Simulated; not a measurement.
GeTe:
```xyz
2
Lattice="0.0000 3.0077 3.0077 3.0077 0.0000 3.0077 3.0077 3.0077 0.0000" Properties=species:S:1:pos:R:3 pbc="T T T"
Ge     0.0000     0.0000     0.0000
Te     3.0077     3.0077     3.0077
```

Relaxed with PBE. Special points in fractions of this cell's reciprocal vectors: Γ (0.000, 0.000, 0.000); X (0.500, 0.000, 0.500); U (0.625, 0.250, 0.625); K (0.375, 0.375, 0.750); L (0.500, 0.500, 0.500); W (0.500, 0.250, 0.750).

**Question.** List the band energies nearest the valence-band maximum at these points for PBE with spin–orbit coupling (plane waves, PAW).

**Answer.** In eV from the valence-band maximum; about four levels below and three above (degenerate sets whole), none deeper than 8.9 eV; points with the same levels are listed once.

```tsv
k	below	above
Γ	-1.45 -1.45 -1.45 -1.45	3.14 3.14 3.73 3.73 3.73 3.73
X	-3.72 -3.72 -3.35 -3.35	2.62 2.62 5.01 5.01
U	-3.07 -3.07 -2.58 -2.58	3.22 3.22 3.79 3.79
L	-1.00 -1.00 0.00 0.00	0.24 0.24 0.39 0.39
W	-4.65 -4.65 -0.46 -0.46	0.92 0.92 5.55 5.55
```

Space group Fm-3m (rock salt). This is a known high-temperature phase of the composition, computed here at zero pressure and temperature. Symmetry was held in the PBE relaxation. At this level the phase is dynamically unstable (imaginary phonons).

Potentials: the later of the program's two PAW sets.
